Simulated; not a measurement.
pyridine on a (110) slab of HfO₂ (Fm-3m (No. 225)), 4 planes, outer planes HfO2 (top) and HfO2 (bottom), 1 a cell of 72.8 Å², relaxed and still whole (its atoms last):

```xyz
59
Lattice="7.1741 0.0000 0.0000 0.0000 10.1458 0.0000 0.0000 0.0000 23.3806" Properties=species:S:1:pos:R:3 pbc="T T T"
Hf    1.7935    2.5364    8.0000
Hf    1.7935    7.6093    8.0000
Hf    5.3806    2.5364    8.0000
Hf    5.3806    7.6093    8.0000
O     3.5871    3.8047    8.0000
O     3.5871    8.8775    8.0000
O     0.0000    3.8047    8.0000
O     0.0000    8.8775    8.0000
O     3.5871    6.3411    8.0000
O     3.5871    1.2682    8.0000
O     0.0000    6.3411    8.0000
O     0.0000    1.2682    8.0000
Hf    3.5871    5.0729    9.7935
Hf    3.5871    0.0000    9.7935
Hf    0.0000    5.0729    9.7935
Hf    0.0000    0.0000    9.7935
O     5.3806    6.3411    9.7935
O     5.3806    1.2682    9.7935
O     1.7935    6.3411    9.7935
O     1.7935    1.2682    9.7935
O     5.3806    8.8775    9.7935
O     5.3806    3.8047    9.7935
O     1.7935    8.8775    9.7935
O     1.7935    3.8047    9.7935
Hf    5.3755    7.6154   11.7815
Hf    5.3761    2.5296   11.7790
Hf    1.7977    7.6165   11.7792
Hf    1.7980    2.5314   11.7813
O    -0.0065    8.8616   11.5964
O     0.0035    3.7955   11.6280
O     3.5931    8.8563   11.6369
O     3.5838    3.7982   11.6228
O     0.0067    1.2846   11.5979
O    -0.0045    6.3513   11.6295
O     3.5803    1.2913   11.6353
O     3.5900    6.3490   11.6216
Hf   -0.0005   -0.0010   13.1704
Hf   -0.0005    5.0720   13.1971
Hf    3.5863    0.0013   13.2449
Hf    3.5865    5.0746   13.1955
O     1.7673    1.2305   13.4512
O     1.7985    6.2951   13.4561
O     5.4079    1.2239   13.4249
O     5.3723    6.2980   13.4746
O     1.7973    3.8478   13.4742
O     1.7637    8.9216   13.4261
O     5.3774    3.8508   13.4559
O     5.4089    8.9146   13.4509
C     3.5922   10.1352   18.3757
C     4.2603    9.1384   17.6643
C     4.2412    9.1757   16.2725
N     3.5895   10.1416   15.5981
C     2.9405   11.1053   16.2785
C     2.9239   11.1359   17.6704
H     3.5931   10.1326   19.4668
H     4.7945    8.3381   18.1749
H     4.7596    8.4421   15.6482
H     2.4208   11.8415   15.6588
H     2.3912   11.9341   18.1860
```

Method: DFT PBE+D3(BJ), scalar-relativistic, plane waves, PAW. Plane waves to 420 eV, a k mesh through Γ of 2×2×1 on the computed 59-atom cell and Gaussian smearing (0.05 eV); no spin polarisation. A dipole correction removes the field between periodic images along c.

It binds with 1.47 eV a molecule against the clean slab and the free molecule (no zero-point or thermal terms); its shortest contact is H–O 2.34 Å. Take first-order desorption with no barrier to adsorption, no reaction on the face and an assumed prefactor of 10^13 s⁻¹.

(1) How long does a molecule stay at 573 K?

(2) Where does its peak lie in a desorption experiment heated at 5 K/s?

(3) Is this physisorption or chemisorption?

The molecule may also break up before it leaves, which wasn't tried.

## Answers

(1) τ = ν⁻¹·exp(E/k_BT) with k_BT = 0.0494 eV: E/k_BT = 29.8, so τ ≈ 8×10^-1 s. It leaves within a purge of seconds.

(2) The peak obeys E/(k_B·T_p²) = (ν/β)·exp(−E/k_BT_p). Solving gives T_p ≈ 547 K (E/k_BT_p = 31.2). An error of 0.1 eV in E moves it by about 37 K, and larger molecules have larger prefactors, which lowers it.

(3) The tightest contact, N–Hf 2.35 Å, is 0.96 times the sum of covalent radii, and deformation and lateral interaction add up to +0.11 eV. This is chemisorption.

The reference crystal is the fluorite-type form of HfO2, which isn't its usual structure.

Wall time of the runs, where recorded: PBE+D3(BJ) cell relaxation (3 atoms), 2.6 s on 4 threads; PBE+D3(BJ) single point (3 runs, 11 to 59 atoms), 2.2 to 46 s each on 8 threads; PBE+D3(BJ) relaxation (4 runs, 11 to 59 atoms), 29 s to 43 min each on 4 to 8 threads. They ran on various Arm Neoverse and Intel Xeon processors. Launch command of the longest: `dft run input.yaml --threads 8 --pin off --max-ram 20480MiB --backend cpu --events-out ev --progress --plain --runs-dir out`. Each time covers all that its run computed. The hosts were shared, so the times are rough. The program was a development build.
